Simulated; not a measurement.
TaSi2, in the lowest of the structures calculated here: P6₄22 (No. 181), hP9; a = b = 4.7588 Å, c = 6.5606 Å, α = β = 90.00°, γ = 120.00°; Ta 3c (0.500, 0.000, 0.000); Si 6i (0.159, 0.319, 0.000). All values below come from PBEsol (plane waves to 420 eV, PAW, scalar-relativistic). Element references, the lowest calculated here: Si (Fd-3m), Ta (Im-3m).

Problem. Predict the formation energy of this P6₄22 form of TaSi2 from the elements from PBEsol.

Solution. -0.58 eV/atom.

Problem. Is it stable against the other phases calculated?

Solution. Yes: the most favourable decomposition, TaSi2 → 1.4 Si + 0.2 Ta5Si3 (Si Fd-3m, Ta5Si3 I4/mcm), costs 0.23 eV/atom.

Problem. Over what range of chemical potentials is TaSi2 stable among the phases calculated here? Give the corners of its window as Δμ = μ − μ(element).

Solution. 
| in equilibrium with | Δμ(Si) (eV) | Δμ(Ta) (eV) |
|---|---|---|
| Si | 0.00 | -1.75 |
| Ta5Si3 | -0.48 | -0.79 |

At every corner Σ nΔμ equals the formation energy, about -1.8 eV per formula unit; the corners carry the error of several atoms' energies, a few 0.01 eV.

Hull of the energies calculated here, no anion corrections, zero temperature, no zero-point energy; an uncalculated phase could lie lower. Values are rounded to 0.01 eV/atom. Spin-orbit coupling is missing from these energies, which matters for elements this heavy. The compounds carry no spin polarisation.
